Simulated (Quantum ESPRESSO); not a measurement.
```
CELL_PARAMETERS angstrom
      2.50508     0.00000     0.00000
     -1.25254     2.16946     0.00000
      0.00000     0.00000    13.00000
ATOMIC_POSITIONS crystal
  B  0.00000 0.00000 0.00000
  N  0.33333 0.66667 0.00000
```

The layer was cut from Materials Project entry mp-685145 and relaxed with PBEsol in a cell 13.0 Å high, with the Coulomb interaction truncated along z.

What does PBEsol (pw.x of Quantum ESPRESSO, ONCV potentials, no spin-orbit coupling) give for the electronic structure near the Fermi level?

The PBEsol gap is direct, 4.65 eV at K. The valence-band maximum lies 5.90 eV below the vacuum level.
